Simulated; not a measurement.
BeCdS₂:
```cif
data_BeCdS2
_chemical_formula_sum 'Cd1 S2 Be1'
_space_group_name_H-M_alt 'P3m1'
_space_group_IT_number 156
_space_group_name_Hall 'P 3 -2"'
_cell_length_a 3.71808
_cell_length_b 3.71808
_cell_length_c 6.35581
_cell_angle_alpha 90.000
_cell_angle_beta 90.000
_cell_angle_gamma 120.000
loop_
_atom_site_label
_atom_site_type_symbol
_atom_site_symmetry_multiplicity
_atom_site_Wyckoff_symbol
_atom_site_fract_x
_atom_site_fract_y
_atom_site_fract_z
_atom_site_occupancy
Cd1 Cd 1 b 0.33333 0.66667 0.02078 1
S1 S 1 b 0.33333 0.66667 0.40979 1
Be1 Be 1 c 0.66667 0.33333 0.50771 1
S2 S 1 c 0.66667 0.33333 0.83172 1
```

Relaxed with PBEsol.

Task: Decompose the optical modes at the zone centre into irreducible representations, and say which are infrared and Raman allowed.

Result: Point group 3m: Γ_opt = 3A1 + 3E. Infrared: A1, E. Raman: A1, E.

Task: Assign frequencies (DFPT, plane-wave PAW PBEsol; without the LO–TO term).

Result: E 84, A1 252, E 264, A1 342, E 387, A1 577 cm⁻¹.

The start of the workflow was typed in or built on a structure type; neither database checked (COD, Materials Project) lists it. Whether it is the stable phase at ambient conditions was not checked. Symmetry was held in the PBEsol relaxation; its stability against distortions is not shown here. The volume moved by 22 % from the start of the relaxation.

Potentials: the earlier of the program's two PAW sets. The files were generated under PBE; for other functionals the program regenerates the frozen cores, and for LDA and PBEsol the local potential too.
